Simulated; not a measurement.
hypothetical BeS (space group P6_422)

Space group P6₄22 (No. 181); a = 3.424 Å, b = 3.424 Å, c = 7.746 Å, α = 90.00°, β = 90.00°, γ = 120.00°

```
atom  site  symmetry       x       y       z
----  ----  --------  ------  ------  ------
Be      3c       222  0.5000  0.0000  0.0000
S       3d       222  0.5000  0.0000  0.5000
```

Two coordinates are scanned: the volume, and the ratio of the stretch along z (the conventional c axis) to the stretch across it. Atoms keep their fractional coordinates.

Method: PBEsol (plane waves to 420 eV, PAW, scalar-relativistic). k mesh 11×11×5 (Γ-centred), Fermi-Dirac smearing 0.05 eV. E stands for the smeared free energy. Stress and pressure are positive under compression. BeS was placed on the given prototype; in this space group it isn't among the measured cells at hand, so it is a hypothetical phase, unless it forms under other conditions; the measured ambient cells at hand have space group No. 216. BeS was relaxed with its symmetry unable to fall. The relaxation of BeS began in P3_121 and ended in this group. The zero of ΔE is the relaxed starting cell.

ΔE (kJ/mol of atoms), with V/V₀ across and (c/a)/(c/a)₀ down:

```tsv
(c/a)/(c/a)₀ \ V/V₀	0.960	0.980	1.000	1.020	1.040
0.920	3.50	2.92	2.70	2.81	3.23
0.960	1.41	0.86	0.66	0.80	1.24
1.000	0.71	0.17	0.00	0.16	0.62
1.040	1.32	0.79	0.64	0.82	1.30
1.080	3.16	2.66	2.52	2.71	3.20
```

P (GPa), with V/V₀ across and (c/a)/(c/a)₀ down:

```csv
(c/a)/(c/a)₀ \ V/V₀,0.960,0.980,1.000,1.020,1.040
0.920,4.9,2.5,0.3,-1.7,-3.5
0.960,4.8,2.3,0.1,-1.9,-3.7
1.000,4.6,2.2,0.0,-2.0,-3.8
1.040,4.5,2.1,-0.1,-2.1,-3.9
1.080,4.4,2.0,-0.2,-2.2,-4.0
```

Summary:

- Modulus against c/a change at fixed volume, (3/4V)·∂²E/∂(ln c/a)² (fit, atoms clamped) = 77 GPa
- Lowest place on the grid = V/V₀ = 1.000, (c/a)/(c/a)₀ = 1.000 (0.0 meV/atom)
- Highest place on the grid = V/V₀ = 0.960, (c/a)/(c/a)₀ = 0.920 (36.2 meV/atom)

(A scan under strain: stresses follow from slopes of the energy per volume, elastic moduli from its curvatures.)
